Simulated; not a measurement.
A starting guess for TaSi:

```
CELL_PARAMETERS angstrom
      5.70876     0.00000     0.00000
     -2.85438     4.94393     0.00000
      0.00000     0.00000     4.60648
ATOMIC_POSITIONS crystal
  Ta 0.50000 0.00000 0.00000
  Ta 0.50000 0.50000 0.00000
  Ta 0.00000 0.50000 0.00000
  Si 0.00000 0.00000 0.00000
  Si 0.33333 0.66667 0.50000
  Si 0.66667 0.33333 0.50000
```

Task: What pressure does PBE in a plane-wave PAW code find here?

Result: -13.8 GPa.

Task: Cell and atoms are relaxed under the start's symmetry. What changes?

Result: The volume shrinks by 11.5 % and the energy changes by -130 meV/atom; space group P6/mmm. Structure at the end of this first relaxation, on a coarse k-mesh:
```
CELL_PARAMETERS angstrom
      5.57108     0.00000     0.00000
     -2.78554     4.82470     0.00000
      0.00000     0.00000     4.28190
ATOMIC_POSITIONS crystal
  Ta 0.50000 0.00000 0.00000
  Ta 0.50000 0.50000 0.00000
  Ta 0.00000 0.50000 0.00000
  Si 0.00000 0.00000 0.00000
  Si 0.33333 0.66667 0.50000
  Si 0.66667 0.33333 0.50000
```

The cell is a constructed one: a structure type filled with these elements; neither database checked (COD, Materials Project) lists it. Its standing as an ambient phase is unchecked. Symmetry was held in the PBE relaxation; whether a distortion lowers the energy is not shown. The run is not spin-polarised. Scalar-relativistic: spin–orbit coupling is off unless named, which matters more the heavier the elements.

Potentials: the later of the program's two PAW sets.
